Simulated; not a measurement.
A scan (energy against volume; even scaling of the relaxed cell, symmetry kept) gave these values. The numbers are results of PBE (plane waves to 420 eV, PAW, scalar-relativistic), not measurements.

The bulk modulus B₀ (third-order Birch-Murnaghan fit) is 165 GPa. The equilibrium volume of the fit is 9.58 Å³/atom.

**Question.** Of these crystals, all scanned alike, which one is it?
A) Mg₂Si (antifluorite type, space group Fm-3m)
B) CsSnBr₃ (cubic perovskite)
C) Cs₂SnI₆ (K2PtCl6 type, space group Fm-3m)
D) CoO (rock salt)

**Answer.** D, CoO (rock salt). The others have, for the bulk modulus: CsSnBr3 19.2 GPa, Mg2Si 54.0 GPa, Cs2SnI6 7.0 GPa

All were relaxed with their symmetry unable to fall. CoO is run spin-polarised and with no Hubbard U; the real compound is an antiferromagnetic insulator, a state that this run doesn't describe. Cubic CsSnBr3 is the phase found around room temperature and above; on cooling it distorts to lower symmetry. Relaxed CoO ends ferromagnetic. Spin-orbit coupling is left out. The relaxed volume of Cs2SnI6 is well above the measured one; the method has no dispersion term. The magnetic order is the one the run started from; other orders were not tried. (This holds for the magnetic or f-shell members.)

(A scan under strain: stresses follow from slopes of the energy per volume, elastic moduli from its curvatures.)
